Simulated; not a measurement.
Values for one crystal, relaxed and computed with DFT-PBEsol with PAW potentials; other levels are named.

- Volume per atom: 11.94 Å³
- Electronic character: metallic (no gap)
- Bulk modulus (Birch–Murnaghan fit): 1420 kbar
- Pressure derivative B′: 4.1
- Hill bulk and shear moduli: 141 and 62.5 GPa
- Mechanical stability: stable (all eigenvalues of C positive)
- Gap with spin–orbit coupling: none (metallic)

Task: Pick the material that matches.
A) TaN, rock salt
B) BAs, rock salt
C) SiC, rock salt
D) ReC, rock salt

Result: B, BAs, rock salt

Space group Fm-3m (rock salt). The start of the workflow was typed in or built on a structure type; neither database checked (COD, Materials Project) lists it. It is not the phase usual at ambient conditions (space group No. 216). The PBEsol relaxation kept the symmetry of its start. At this level the phase is dynamically unstable (imaginary phonons). Its formation energy is positive at this level, so the cell may be metastable or incomplete. As this level gives no gap, shear constants depend on the k-mesh and smearing (Fermi–Dirac, 0.1 eV here). Scalar-relativistic: spin–orbit coupling is off unless named, which matters more the heavier the elements.

Potentials: the earlier of the program's two PAW sets. The files were generated under PBE; for other functionals the program regenerates the frozen cores, and for LDA and PBEsol the local potential too.
